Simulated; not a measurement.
**LaLuCu3Ni: what a change of scf.algorithm does**

All numbers are calculated (PBE, no spin polarisation, no spin-orbit coupling; PAW set soft_2, 420 eV, k-mesh 4×4×4), not measured. These are the settings of the reference run.

Cell:

```
CELL_PARAMETERS angstrom
3.63964 -4.19684 -0.00114
3.63911 4.19638 -0.00014
-0.00128 0.00087 7.41213
ATOMIC_POSITIONS crystal
Cu 0.25133 0.25027 0.83955
Cu 0.75058 0.74953 0.83956
Cu 0.25091 0.24992 0.15907
Cu 0.75090 0.75000 0.15908
Cu 0.00301 0.50212 0.67245
Cu 0.49888 0.99794 0.67243
Lu 0.75108 0.24985 0.01203
Lu 0.25074 0.74999 0.01231
La 0.99986 0.00135 0.48781
La 0.50206 0.49891 0.48773
Ni 0.00213 0.50118 0.32684
Ni 0.49979 0.99884 0.32683
```

The reference run of this cell is solved again as a single point with these keys changed:

| key | reference run | changed run |
| --- | --- | --- |
| scf.algorithm | not typed | direct_min |

Q: Does this change matter?

A: 

```
                                    quantity  reference run  changed run
energy, changed less reference (meV an atom)              0          0.0
                              pressure (GPa)            0.0          0.0
                        largest force (eV/Å)           0.01         0.01
                        gap on the mesh (eV)           0.00         0.00
```

The results hardly move, so this setting matters little here, or the typed value is the one that the program takes anyway. It took 9 iterations from the trained starting density.

Caveats: the reference run: a metal with Cr, Mn, Fe, Co or Ni was run without spin, and may be magnetic; a single point, atoms not relaxed again.

Cost: of two timed runs behind this (inputs of 12 atoms), the shorter needed 2.6 min of wall time and the longer 3.2 min, on 8 threads of Arm Neoverse V1. Of these: PBE cell relaxation, 3.2 min. Launch command: `dft run input.yaml --threads 8 --pin off --max-ram 14336MiB --backend cpu --events-out ev --progress --plain --runs-dir out`. The hosts were shared, so the times are rough. The program was a development build.
